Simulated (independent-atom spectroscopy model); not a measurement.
Computed as the mass-weighted sum of elemental attenuation coefficients from the Elam tables. Densities come from database cells, mostly DFT-relaxed, and some compounds are hypothetical. Photon energy 511 keV.

Q: Which material comes closest to a target of 0.084 for μ/ρ (cm²/g)?
A. NdAsRuO (7.847 g/cm³)
B. RbCrF₅ (3.634 g/cm³)
C. Lu₂Se₃ (7.262 g/cm³)
D. VIr₃ (18.812 g/cm³)

A: B. The values are RbCrF₅ 0.08217; NdAsRuO 0.09431; Lu₂Se₃ 0.1081; VIr₃ 0.1368.
